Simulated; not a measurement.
A run. Input:

Input:
```yaml
crystal:
  lattice:
    - [3.9553441296, 0.0, 0.0]
    - [-1.9776720648, 3.4254284969, 0.0]
    - [0.0, 0.0, 4.7431769046]
  atoms:
    - { symbol: Ca, position: [0.3333333333, 0.6666666667, 0.75] }
    - { symbol: O, position: [0.6666666667, 0.3333333333, 0.75] }
    - { symbol: Ca, position: [0.6666666667, 0.3333333333, 0.25] }
    - { symbol: O, position: [0.3333333333, 0.6666666667, 0.25] }
kpoints:
  mp_grid: { grid: [8, 8, 6] }
basis: { xc_grid: 2 }
hamiltonian:
  xc: pbesol
  pseudopotentials: { paw: { folder: ./paw }, kind: paw }
scf:
  occupations: { method: gaussian, width: 0.01 }
relax:
  f_tol: 0.002
  max_steps: 60
  cell: { stress_tol: 0.015 }
output: { eigenvalues: true }
```

Output (shortened):

```
Pseudopotential: Ca, paw, valence charge 10
Pseudopotential: O, paw, valence charge 6
Functional definition: PBEsol
Crystal: 4 atoms, lattice volume = 64.264 Å³
Basis set: ecut = 420 eV, 1287 PW (Γ), exchange–correlation on 54×54×64 points (8 copies of the dense FFT grid, shifted against one another)
Bands: 20, of which v1, the nominal top of the filled ones, is band 16 counted from 1 (15 counted from 0)
Symmetry: 24 space group operations
Space group: P63/mmc (ITA 194), of the structure as read, at distance tolerance 4.0e-5 Å
k-points: 40 of 384
SCF iter   1: F=—  HF=-4717.487378 eV  |F-HF|=—  |Δ(HF+E_count)|=         —  Δρ=9.31e-2  dr2=5.53e0  ethr=3.10e-3  ⟨swp⟩=7.3  Hψ=4580  notcnv=0
preconditioner: auto → Resta (q_TF=auto, 2.429 Å⁻¹)
SCF iter   2: F=—  HF=-4716.212644 eV  |F-HF|=—  |Δ(HF+E_count)|=    1.27e0  Δρ=4.28e-2  dr2=1.61e0  ethr=3.10e-3  ⟨swp⟩=3.2  Hψ=2065  notcnv=0
SCF iter   3: F=—  HF=-4715.934320 eV  |F-HF|=—  |Δ(HF+E_count)|=   2.78e-1  Δρ=1.91e-2  dr2=3.79e-1  ethr=3.10e-3  ⟨swp⟩=2.1  Hψ=1257  notcnv=0
SCF iter   4: F=—  HF=-4715.865638 eV  |F-HF|=—  |Δ(HF+E_count)|=   6.87e-2  Δρ=6.25e-3  dr2=5.29e-2  ethr=1.18e-3  ⟨swp⟩=2.9  Hψ=1371  notcnv=0
SCF iter   5: F=—  HF=-4715.863225 eV  |F-HF|=—  |Δ(HF+E_count)|=   2.41e-3  Δρ=1.23e-3  dr2=1.95e-3  ethr=1.65e-4  ⟨swp⟩=3.3  Hψ=1605  notcnv=0
SCF iter   6: F=—  HF=-4715.864786 eV  |F-HF|=—  |Δ(HF+E_count)|=   1.56e-3  Δρ=1.39e-4  dr2=1.39e-5  ethr=6.09e-6  ⟨swp⟩=3.2  Hψ=1610  notcnv=0
SCF iter   7: F=—  HF=-4715.864710 eV  |F-HF|=—  |Δ(HF+E_count)|=   7.56e-5  Δρ=2.67e-5  dr2=3.63e-7  ethr=4.33e-8  ⟨swp⟩=2.0  Hψ=1428  notcnv=0
SCF iter   8: F=-4715.864711 eV  HF=-4715.864711 eV  |F-HF|=7.10e-9  |Δ(HF+E_count)|=   9.47e-7  Δρ=4.38e-6  dr2=1.09e-8  ethr=3.13e-10  ⟨swp⟩=6.1  Hψ=4095  notcnv=0
SCF 1 converged in 8 iterations: F = -4715.864711 eV  dr2 = 1.09e-8
relax step   1: F+E_penalty+E_count = -4715.86471123 eV  Δ(F+E_penalty+E_count) = +0.000e0 eV  max|allowed force component| = 4.626e-18 eV/Å  Δτ_max = 0.0000 Å  P = +0.011 GPa  Ω = 64.264 Å³  (8 SCF iters, dr2 threshold 1.00e-7 eV, accepted)
Crystal: 4 atoms, lattice volume = 64.272 Å³
iter 1 solved again at ethr=2.53e-10 eV; its pass at ethr=3.10e-3 eV (dr2=8.10e-8 eV) is discarded
SCF iter   1: F=—  HF=-4715.864813 eV  |F-HF|=—  |Δ(HF+E_count)|=         —  Δρ=1.52e-5  dr2=9.75e-8  ethr=2.53e-10  ⟨swp⟩=2.0  Hψ=4859  notcnv=0
preconditioner: auto → Resta (q_TF=auto, 2.429 Å⁻¹)
SCF iter   2: F=—  HF=-4715.864701 eV  |F-HF|=—  |Δ(HF+E_count)|=   1.12e-4  Δρ=1.11e-5  dr2=6.28e-8  ethr=2.53e-10  ⟨swp⟩=2.0  Hψ=1440  notcnv=0
SCF iter   3: F=—  HF=-4715.864701 eV  |F-HF|=—  |Δ(HF+E_count)|=   4.21e-9  Δρ=5.15e-6  dr2=1.46e-8  ethr=1.96e-10  ⟨swp⟩=2.0  Hψ=1112  notcnv=0
SCF iter   4: F=—  HF=-4715.864701 eV  |F-HF|=—  |Δ(HF+E_count)|=   5.39e-9  Δρ=1.65e-6  dr2=1.97e-9  ethr=4.56e-11  ⟨swp⟩=2.0  Hψ=973  notcnv=0
SCF iter   5: F=-4715.864701 eV  HF=-4715.864701 eV  |F-HF|=1.53e-10  |Δ(HF+E_count)|=   2.10e-9  Δρ=7.01e-7  dr2=1.68e-10  ethr=3.14e-12  ⟨swp⟩=4.0  Hψ=2776  notcnv=0
SCF 2 converged in 5 iterations: F = -4715.864701 eV  dr2 = 1.68e-10
relax step   2: F+E_penalty+E_count = -4715.86470122 eV  Δ(F+E_penalty+E_count) = +1.001e-5 eV  max|allowed force component| = 1.527e-16 eV/Å  Δτ_max = 0.0000 Å  P = +0.000 GPa  Ω = 64.272 Å³  energy of the carried Pulay correction = -1.081e-5 eV  (5 SCF …
Crystal: 4 atoms, lattice volume = 64.272 Å³
iter 1 solved again at ethr=1.98e-6 eV; its pass at ethr=3.10e-3 eV (dr2=6.32e-4 eV) is discarded
SCF iter   1: F=—  HF=-4715.864814 eV  |F-HF|=—  |Δ(HF+E_count)|=         —  Δρ=1.17e-5  dr2=3.42e-8  ethr=1.98e-6  ⟨swp⟩=2.4  Hψ=6421  notcnv=0
preconditioner: auto → Resta (q_TF=auto, 2.429 Å⁻¹)
SCF iter   2: F=—  HF=-4715.864701 eV  |F-HF|=—  |Δ(HF+E_count)|=   1.13e-4  Δρ=9.22e-6  dr2=3.76e-8  ethr=1.07e-10  ⟨swp⟩=3.0  Hψ=1959  notcnv=0
SCF iter   3: F=—  HF=-4715.864701 eV  |F-HF|=—  |Δ(HF+E_count)|=   5.56e-9  Δρ=3.87e-6  dr2=4.29e-9  ethr=1.07e-10  ⟨swp⟩=2.0  Hψ=1029  notcnv=0
SCF iter   4: F=—  HF=-4715.864701 eV  |F-HF|=—  |Δ(HF+E_count)|=  8.17e-10  Δρ=2.46e-6  dr2=1.48e-9  ethr=1.34e-11  ⟨swp⟩=1.0  Hψ=800  notcnv=0
SCF iter   5: F=—  HF=-4715.864701 eV  |F-HF|=—  |Δ(HF+E_count)|=  9.28e-10  Δρ=8.41e-7  dr2=1.57e-10  ethr=4.64e-12  ⟨swp⟩=2.4  Hψ=1177  notcnv=0
SCF iter   6: F=—  HF=-4715.864701 eV  |F-HF|=—  |Δ(HF+E_count)|=  1.26e-10  Δρ=4.06e-7  dr2=4.32e-11  ethr=1.00e-12  ⟨swp⟩=1.0  Hψ=800  notcnv=0
SCF iter   7: F=—  HF=-4715.864701 eV  |F-HF|=—  |Δ(HF+E_count)|=  1.64e-11  Δρ=2.49e-7  dr2=1.56e-11  ethr=1.00e-12  ⟨swp⟩=1.0  Hψ=800  notcnv=0
SCF iter   8: F=—  HF=-4715.864701 eV  |F-HF|=—  |Δ(HF+E_count)|=  5.46e-12  Δρ=1.64e-7  dr2=6.64e-12  ethr=1.00e-12  ⟨swp⟩=1.0  Hψ=800  notcnv=0
SCF iter   9: F=-4715.864701 eV  HF=-4715.864701 eV  |F-HF|=0.00e0  |Δ(HF+E_count)|=  4.55e-12  Δρ=8.14e-8  dr2=1.64e-12  ethr=1.00e-12  ⟨swp⟩=4.0  Hψ=2800  notcnv=0
SCF 3 converged in 9 iterations: F = -4715.864701 eV  dr2 = 1.64e-12
relax step   3: F+E_penalty+E_count = -4715.86470122 eV  Δ(F+E_penalty+E_count) = -4.184e-11 eV  max|allowed force component| = 1.920e-16 eV/Å  Δτ_max = 0.0000 Å  P = +0.001 GPa  Ω = 64.272 Å³  stress off target by 8.69e-3 GPa  SCF on the basis re-selected at …
basis re-selected at this cell: Δ(F+E_penalty+E_count) = -4.184e-11 eV, ΔP = +0.000 GPa vs the last step
the relaxation is at rest under the 24 symmetry operations that the run kept from its start: a minimum is not shown …
SCF converged after 9 iterations
Free energy (F): -4715.864701 eV
Harris-Foulkes:  -4715.864701 eV  (|F-HF|=0.00e0)
Internal energy: -4715.864701 eV  (E = F + TS)
E sigma→0 (E₀):  -4715.864701 eV
Fermi energy:    7.516942 eV
--- Per-component energies (eV) ---
  E_band       = -254.038009
  E_kinetic    = 849.686753
  E_local      = -2149.613998  (includes V_loc(G=0)·N_el)
  E_nonlocal   = 287.571376
  E_hartree    = 745.432427
  E_xc         = -398.099296
  E_vxc        = -502.123493  (∫ρ·V_xc dr)
  E_paw        = -2000.627653  (= ΣΔE_a)
  E_vpaw       = -230.425022  (= ΣTr[D̂ρ^β])
  E_aug_tail   = 0.001520  (compensation charges beyond the density's cutoff)
  E_ewald      = -2050.523995
  E_core_change = 0.308165  (= ΣΔE_core)
  E_smearing   =  0.000000  (= −TS)
  E_closure    = 0.000000  (closes the sum)
  Σ components = -4715.864701   (vs F -4715.864701, Δ=0.00e0)
  [band-id]    e_kinetic+e_local+e_nonlocal+2·e_hartree+e_vxc+e_vpaw+e_augmentation_tail = -254.038010   (vs E_band -254.038009, Δ=-9.18e-7)
--- Forces (eV/Å), atoms counted from 1 ---
  atom   1  Ca     0.00000000     0.00000000     0.00000000
  atom   2  O      0.00000000     0.00000000     0.00000000
  atom   3  Ca     0.00000000     0.00000000     0.00000000
  atom   4  O      0.00000000     0.00000000     0.00000000
  max |Σ_I F_I| component: 7.40e-17 eV/Å
--- Stress (GPa, compression-positive) ---
        0.005177       0.000000       0.000000
        0.000000       0.005177       0.000000
        0.000000       0.000000      -0.008693
  P = ⅓ Tr σ = 0.0006 GPa (0.006 kbar)
--- Band table (eV; the first three rows and the last of 40) ---
  k-point 0: bands = ["-31.3625", "-31.2111", "-12.8336", "-12.5551", "-12.5551", "-12.3349", "-12.3349", "-12.1889", "-9.4235", "-9.2446", "4.7110", "4.7110", "4.7397", "4.7397", "4.8548", "5.9481", "9.0858", "12.1129", "12.1129", "13.7641"]
  k-point 1: bands = ["-31.3523", "-31.2211", "-12.8513", "-12.5402", "-12.5402", "-12.3494", "-12.3494", "-12.3145", "-9.2731", "-9.1417", "4.6763", "4.6837", "4.6837", "4.7037", "4.7037", "5.5049", "9.3840", "12.3848", "12.3848", "13.1811"]
  k-point 2: bands = ["-31.3243", "-31.2485", "-12.8566", "-12.5662", "-12.4994", "-12.4994", "-12.3893", "-12.3893", "-8.9927", "-8.9390", "4.3579", "4.6288", "4.6288", "4.6350", "4.6350", "4.7448", "10.0386", "12.0066", "13.0785", "13.0785"]
  k-point 39: bands = ["-31.2686", "-31.2686", "-13.3451", "-13.3451", "-12.5496", "-12.5496", "-12.2270", "-12.2270", "-8.2915", "-8.2915", "3.8865", "3.8865", "4.9276", "4.9276", "5.0593", "5.0593", "10.7374", "10.7374", "13.5317", "13.5317"]
--- Relaxed structure (2 steps of the walk, 2 accepted, 1 SCFs on fresh bases) ---
  F+E_penalty+E_count = -4715.86470122 eV   max|allowed force component| = 1.920e-16 eV/Å   (the final SCF, on the basis selected at the relaxed cell)
  cell:  # Å, volume = 64.2719 Å³
    - [3.955630902440852, 0.0, 0.0]
    - [-1.977815451220426, 3.4256768495085423, 0.0]
    - [0.0, 0.0, 4.743067225562941]
  atoms:
    - { symbol: Ca, position: [0.3333333333333333, 0.6666666666666666, 0.7500000000000001] }
    - { symbol: O, position: [0.6666666666666666, 0.3333333333333333, 0.7500000000000001] }
    - { symbol: Ca, position: [0.6666666666666666, 0.3333333333333333, 0.25000000000000006] }
    - { symbol: O, position: [0.3333333333333333, 0.6666666666666666, 0.25000000000000006] }
```

Cost: roughly 15 core-seconds on shared cores.

Space group P6_3/mmc. The start of the workflow was typed in or built on a structure type; the Crystallography Open Database copy checked does not list it. It is not the phase usual at ambient conditions (space group No. 225). Symmetry was held in the PBEsol relaxation; of distortions, only those at the zone centre were tested.

Potentials: the earlier of the program's two PAW sets. The files were generated under PBE; for other functionals the program regenerates the frozen cores, and for LDA and PBEsol the local potential too.

The program is a plane-wave DFT code.
